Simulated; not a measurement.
The cell whose phonons are given is a generated cell of Au: the first start was made by placing the elements on the sites of a structure type, and the end was not matched to a known phase here, so it may be hypothetical. Known forms of Au include space group No. 225.

Phonons of a relaxed structure of Au by density-functional perturbation theory (low response-accuracy setting, no LO–TO term) at Γ and zone-boundary points with q components 0 or ½ of the primitive reciprocal vectors. Method: PBE (plane waves to 420 eV, PAW, scalar-relativistic). Γ-centred k-mesh 18×18×18, Fermi–Dirac smearing 0.05 eV. The values are rounded to 5 cm⁻¹; in metals and narrow-gap cells they move by 10 % and more with mesh and smearing.

```
Au
1.0
    2.74833     0.00000     0.00000
    0.00000     2.74833     0.00000
    0.00000     0.00000     2.74833
Au
1
Direct
  0.00000   0.00000   0.00000
```

Space group Pm-3m (No. 221), simple cubic type.

Task: Are there soft modes? Where, and how strong?

Result: It is dynamically unstable: imaginary modes at X (½, 0, 0) (25i cm⁻¹), M (½, ½, 0) (45i cm⁻¹).

Task: Give the phonon wavenumbers.

Result: 
```
q            wavenumbers (cm⁻¹; i marks imaginary)
-----------  -------------------------------------
Γ                                           0 (×3)
X (½, 0, 0)                          25i (×2), 150
M (½, ½, 0)                          45i, 145 (×2)
R (½, ½, ½)                               140 (×3)
```

Task: The atoms are displaced along the most unstable mode at M (½, ½, 0) (largest move 0.15 Å) and cell and atoms are relaxed. What results?

Result: The pattern moves Au by 1.00 (largest amplitude of each element, relative to the largest of all) and lowers the symmetry to P4/nmm (No. 129) in a cell of 2 atoms. On relaxation it does not go back: it reaches I4/mmm (No. 139), AFLOW prototype A_tI2_139_a (A_a), 0.18 eV/atom below the parent; volume -12.8 %.

```cif
data_Au2
_chemical_formula_sum 'Au2'
_space_group_name_H-M_alt 'I4/mmm'
_space_group_IT_number 139
_space_group_name_Hall '-I 4 2'
_cell_length_a 3.50224
_cell_length_b 3.50224
_cell_length_c 2.95226
_cell_angle_alpha 90.000
_cell_angle_beta 90.000
_cell_angle_gamma 90.000
loop_
_atom_site_label
_atom_site_type_symbol
_atom_site_symmetry_multiplicity
_atom_site_Wyckoff_symbol
_atom_site_fract_x
_atom_site_fract_y
_atom_site_fract_z
_atom_site_occupancy
Au1 Au 2 b 0.00000 0.00000 0.50000 1
```
(The calculation used a cell of 1 atom; values per cell refer to that cell.)

Task: The atoms are displaced along the most unstable mode at X (½, 0, 0) (one member of a degenerate set) (largest move 0.15 Å) and cell and atoms are relaxed. What results?

Result: The pattern moves Au by 1.00 (largest amplitude of each element, relative to the largest of all) and lowers the symmetry to Pmma (No. 51) in a cell of 2 atoms. On relaxation it does not go back: it reaches P6/mmm (No. 191), AFLOW prototype A_hP1_191_a (A_f, as in Sn), 0.12 eV/atom below the parent; volume -6.8 %.

```cif
data_Au
_chemical_formula_sum 'Au1'
_space_group_name_H-M_alt 'P6/mmm'
_space_group_IT_number 191
_space_group_name_Hall '-P 6 2'
_cell_length_a 2.82142
_cell_length_b 2.82142
_cell_length_c 2.80620
_cell_angle_alpha 90.000
_cell_angle_beta 90.000
_cell_angle_gamma 120.000
loop_
_atom_site_label
_atom_site_type_symbol
_atom_site_symmetry_multiplicity
_atom_site_Wyckoff_symbol
_atom_site_fract_x
_atom_site_fract_y
_atom_site_fract_z
_atom_site_occupancy
Au1 Au 1 a 0.00000 0.00000 0.00000 1
```

No spin polarisation in the result.
